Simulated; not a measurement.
## Calculated ¹⁷O NMR of the central transition for LiV3O4F8

Cell: a computed structure from the Materials Project (it need not be an observed phase).

```yaml
crystal:
  lattice:
    - [5.43990, 0.00000, 0.00000]
    - [-0.28330, 5.83174, 0.00000]
    - [-1.64444, -1.67436, 6.57293]
  atoms:
    - { symbol: Li, position: [0.20767, 0.45517, 0.61996] }
    - { symbol: V, position: [0.61811, 0.17058, 0.33850] }
    - { symbol: V, position: [0.30748, 0.63824, 0.16247] }
    - { symbol: V, position: [0.98055, 0.01537, 0.97104] }
    - { symbol: O, position: [0.83399, 0.06473, 0.20298] }
    - { symbol: O, position: [0.53465, 0.40081, 0.23347] }
    - { symbol: O, position: [0.31111, 0.95193, 0.15102] }
    - { symbol: O, position: [0.09596, 0.29561, 0.01714] }
    - { symbol: F, position: [0.96420, 0.67280, 0.01176] }
    - { symbol: F, position: [0.86635, 0.30921, 0.57193] }
    - { symbol: F, position: [0.66368, 0.98865, 0.82115] }
    - { symbol: F, position: [0.59534, 0.80718, 0.37521] }
    - { symbol: F, position: [0.39450, 0.21272, 0.51011] }
    - { symbol: F, position: [0.39262, 0.56646, 0.91958] }
    - { symbol: F, position: [0.15827, 0.60527, 0.36193] }
    - { symbol: F, position: [0.09237, 0.88444, 0.75201] }
```

Atoms are numbered from 1 in the order listed; like atoms form one site, named after its first atom.

All values are calculated (DFT, r2SCAN, plane waves and PAW, scalar-relativistic, 500 eV cutoff, Γ-centred 4×4×3 k-points, Fermi–Dirac smearing 0.02 eV), not measured.

¹⁷O has I = 5/2 and Q = -25.58 mb (Pyykkö 2018); at 9.4 T its Larmor frequency is ν₀ = 54.3 MHz. Only the quadrupole interaction is simulated: positions count from each site's isotropic chemical shift, and J coupling is left out, as are shift anisotropy and dipolar coupling, which fast spinning averages.

Simulated pattern of one O site (fast magic-angle spinning, Gaussian broadening 0.1 kHz):

(offset (kHz), height): (-3.458, 0), (-3.364, 0), (-3.270, 4), (-3.176, 8), (-3.082, 12), (-2.988, 17), (-2.895, 18), (-2.801, 19), (-2.707, 20), (-2.613, 21), (-2.519, 21), (-2.425, 22), (-2.331, 24), (-2.237, 25), (-2.143, 27), (-2.050, 28), (-1.956, 31), (-1.862, 42), (-1.768, 76), (-1.674, 100), (-1.580, 92), (-1.486, 92), (-1.392, 85), (-1.298, 66), (-1.204, 57), (-1.111, 51), (-1.017, 46), (-0.923, 43), (-0.829, 40), (-0.735, 37), (-0.641, 35), (-0.547, 34), (-0.453, 32), (-0.359, 31), (-0.266, 29), (-0.172, 28), (-0.078, 25), (0.016, 9), (0.110, 0), (0.204, 0)

Task: Which |C_Q| and η does the pattern imply?

Result: The pattern spans 3.26 kHz before broadening and its centre of gravity is at -1.45 kHz, which fixes P_Q; the places of the horns and steps fix η. That gives P_Q = 3.62 MHz, |C_Q| = 3.24 MHz and η = 0.86, the values that the calculation gives site O6 (2 V at 1.70–1.97 Å, angle 154°). The other sites have |C_Q| = 2.64, 2.85, 1.77 MHz. The sign of C_Q can't be read from the pattern.

At this cell the r2SCAN pressure is -8 GPa, so with r2SCAN the cell would shrink if it were relaxed. The entry's cell may itself be off. The largest force is 1.7 eV/Å, so the atoms aren't at the calculated equilibrium and relaxing them would move these values.

Cost: the run behind this (16 atoms in its input) took 1.8 min of wall time on one thread of Intel Xeon Platinum 8488C (Sapphire Rapids). Command: `dft run input.yaml --threads 1 --pin off --max-ram 2560MiB --backend cpu --events-out ev --progress --plain --runs-dir out`. The host was shared, so the time is rough. The program was a development build.
